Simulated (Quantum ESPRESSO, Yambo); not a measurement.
**WS₂ monolayer: DFT and GW levels**

```
WS2
1.0
    3.15916     0.00000     0.00000
   -1.57958     2.73591     0.00000
    0.00000     0.00000    16.10000
S W
2 1
Direct
  0.33333   0.66667   0.90207
  0.33333   0.66667   0.09793
  0.66667   0.33333   0.00000
```

The layer was cut from Materials Project entry mp-224 and relaxed with PBE+D3(BJ) in a cell 16.1 Å high, with the Coulomb interaction truncated along z.

Starting point: PBE (Quantum ESPRESSO, PseudoDojo norm-conserving, 74 Ry, scalar-relativistic). G0W0 in Yambo: 6×6×1 Γ-centred k mesh, bands 2 to 95 and a 6 Ry block in the screening, 95 bands in G with the Bruneval-Gonze terminator, plasmon pole fitted at 27.2 eV, slab-truncated Coulomb interaction, stochastic integration of W near q = 0.

```
Item                                              Value
----------------------------------------------  -------
PBE gap along the band path                     1.92 eV
PBE gap between the mesh's edge points (K → K)  1.92 eV
G0W0 gap between the same points                2.83 eV
```

```csv
k point,band,E PBE (eV),E QP (eV),shift (eV),Z
Γ,VB,-0.14,-0.28,-0.14,0.76
Γ,CB,2.93,3.72,0.79,0.75
M,VB,-0.95,-1.26,-0.31,0.76
M,CB,2.95,3.98,1.02,0.75
K,VB,0.00,-0.04,-0.04,0.75
K,CB,1.92,2.79,0.87,0.75
```

Energies count from the PBE valence-band maximum.

Convergence of the G0W0 settings was not tested.

Spin-orbit coupling is left out, which matters for elements this heavy: edges can move by tenths of an eV.
